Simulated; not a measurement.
Data:

Na$_{2}$S (anti-fluorite)

```xyz
6
Lattice="0.0000 6.5678 6.5678 3.2839 0.0000 3.2839 3.2839 3.2839 0.0000" Properties=species:S:1:pos:R:3 pbc="T T T"
Na     1.6420     1.6420     1.6420
Na     1.6420     4.9259     4.9259
Na     4.9259     4.9259     4.9259
Na     4.9259     8.2098     8.2098
S      0.0000     0.0000     0.0000
S      3.2839     6.5678     3.2839
```

A phonon eigenvector at L = (0.5, 0.0, 0.0) is frozen into this cell: atom i moves by Q times the vector below, so Q is the largest atomic displacement, in Å. The cell is held. (q is in reciprocal vectors of the primitive cell; the cell shown is doubled to hold the pattern.)

```json
[
 {"atom": "Na1", "x": "0.039", "y": "-0.039", "z": "-0.039"},
 {"atom": "Na2", "x": "-0.039", "y": "0.039", "z": "0.039"},
 {"atom": "Na3", "x": "-0.039", "y": "0.039", "z": "0.039"},
 {"atom": "Na4", "x": "0.039", "y": "-0.039", "z": "-0.039"},
 {"atom": "S5", "x": "-0.577", "y": "0.577", "z": "0.577"},
 {"atom": "S6", "x": "0.577", "y": "-0.577", "z": "-0.577"}
]
```

Computed with PBE (plane waves to 420 eV, PAW, scalar-relativistic). k mesh 9×9×9 (Γ-centred), Fermi-Dirac smearing 0.05 eV. Energies are smeared free energies. Na2S was relaxed with its symmetry unable to fall. The zero of ΔE is the undisplaced structure.

The scan covers Q from -0.100 to 0.100 Å in 13 points.

Task: Is this a single well or a double well?

Result: A single well with its minimum at or next to zero displacement.

Task: Which space group does the distorted structure have?

Result: R-3m (No. 166), lowered from Fm-3m.

Task: What is the energy change at Q = 0.100 Å?

Result: 55.5 meV/cell.

Task: What harmonic wavenumber does the curvature at Q = 0 give?

Result: 216 cm⁻¹.

(For displaced atoms, the force is minus the slope of the energy, and its curvature is a force constant, which sets phonon frequencies.)
